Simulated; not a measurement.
Data:

SiOs (CsCl type, Pm-3m), a = b = c = 2.935 Å, α = β = γ = 90.00°.

This is the r²SCAN-relaxed structure.

Problem. All from r²SCAN (plane waves, PAW), unless another level is named. Predict the electronic character.

Solution. metallic (no gap).

Problem. What about the formation energy from the elements (no fitted shifts)?

Solution. -0.35 eV/atom.

Problem. Predict the gap with spin–orbit coupling.

Solution. none (metallic).

The workflow started from a Materials Project entry (that database holds measured and hypothetical structures alike); the Crystallography Open Database copy checked does not list it. COD files the formula under space group No. 198. Its standing as an ambient phase is unchecked. The r²SCAN relaxation kept the symmetry of its start; its stability against distortions is not shown here. No spin polarisation was allowed. The references are the lowest solids computed at this level, not always the standard phases. Spin–orbit coupling is left out wherever it is not named.

Potentials: the later of the program's two PAW sets.
